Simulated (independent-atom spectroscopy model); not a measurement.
## Angle-resolved photoemission from 0.93 nm VO₂ on GaN

Calculated: angle-resolved photoelectron peak ratio of a uniform film on a substrate, with effective attenuation lengths from TPP-2M inelastic mean free paths (nominal band gaps) corrected for elastic scattering by the single-scattering albedo, Dirac-Hartree-Slater cross sections, magic-angle geometry in the dipole approximation. Angles are from the surface normal. Film VO₂ (4.19 g/cm³) on GaN (6.15 g/cm³), photon energy 1486.7 eV, peaks V 2p3/2 (film) and Ga 2p3/2 (substrate).

Attenuation lengths: 1.76 nm for the film peak in the film, 0.793 nm for the substrate peak in the film and 0.707 nm in the substrate.

The ratio is R = R∞·[1 − exp(−d/(L_f cos θ))]/exp(−d/(L_s cos θ)), with L_f and L_s the first two lengths and R∞ = 0.4979 the ratio of the bulk signals, which holds the third.

```
emission angle (°)  film/substrate ratio
                 0                 0.661
                10                 0.681
                20                 0.747
                30                 0.882
                40                  1.15
                45                  1.38
                50                  1.73
                55                  2.32
```
